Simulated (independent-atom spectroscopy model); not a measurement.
**Ba₂Sn: X-ray fluorescence**

Material: Ba₂Sn, density 4.849 g/cm³ (from a DFT-relaxed cell). Calculated with the Sherman equation for a thick sample under monochromatic light: primary fluorescence only, ideal detector. Only a fixed set of main lines is modelled (Kα, Kβ; from Sc Lℓ, Lη, Lα, Lβ1-4,6,15, Lγ1-3; from Gd Mα and Mβ, which are rough), and Siegbahn partners within 80 eV are merged at their weighted mean. Lines under 1 keV or 0.3 % are left out.

Input settings:

```yaml
task: "xrf"
elements: ["Ba", "Sn"]
counts: [2, 1]
density: 4.849   # g/cm^3
photon_energy: 12.0   # keV
incidence_angle: 45   # deg
take_off_angle: 45   # deg
```

Conditions: 12 keV photons, incidence 45°, take-off 45° from the surface.

| energy (keV) | assignment | relative intensity | depth (μm) |
| --- | --- | --- | --- |
| 3.045 | Sn Lℓ | 0.63 | 1.7 |
| 3.443 | Sn Lα1,2 | 22.1 | 2.2 |
| 3.663 | Sn Lβ1 | 12.3 | 2.5 |
| 3.734 | Sn Lβ3,4 | 7.9 | 2.6 |
| 3.905 | Sn Lβ2,15 | 3.4 | 2.8 |
| 3.954 | Ba Lℓ | 3.5 | 2.1 |
| 4.132 | Sn Lγ1 | 1.4 | 2.3 |
| 4.331 | Ba Lη | 1.5 | 2.2 |
| 4.376 | Sn Lγ2,3 | 1.4 | 2.2 |
| 4.465 | Ba Lα1,2 | 100.0 | 2.3 |
| 4.827 | Ba Lβ1 | 62.2 | 2.6 |
| 4.897 | Ba Lβ3,4 | 28.7 | 2.6 |
| 4.994 | Ba Lβ6 | 1.0 | 2.7 |
| 5.157 | Ba Lβ2,15 | 19.8 | 2.9 |
| 5.531 | Ba Lγ1 | 8.4 | 2.2 |
| 5.804 | Ba Lγ2,3 | 4.9 | 2.0 |

The depth is the 1/e sampling depth of each line in this geometry.
